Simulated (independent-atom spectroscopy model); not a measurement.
Model calculation of the refractive index n = 1 − δ + i β from Henke atomic scattering factors, independent atoms; the tables cover 30 eV to 30 keV.

The intended calculation: VSe₂, density 5.8 g/cm³, photon energy 1253.6 eV.

**Question.** This was typed. What does the program do?

```yaml
formula: VSe2
density: 5.8   # g/cm3
photon_energy: 45000   # eV
```

**Answer.** It refuses the input: photon energy outside the tables. The typed 45000 eV is above 30 keV. The sound input gives δ = 4.926e-04 and β = 8.756e-05.
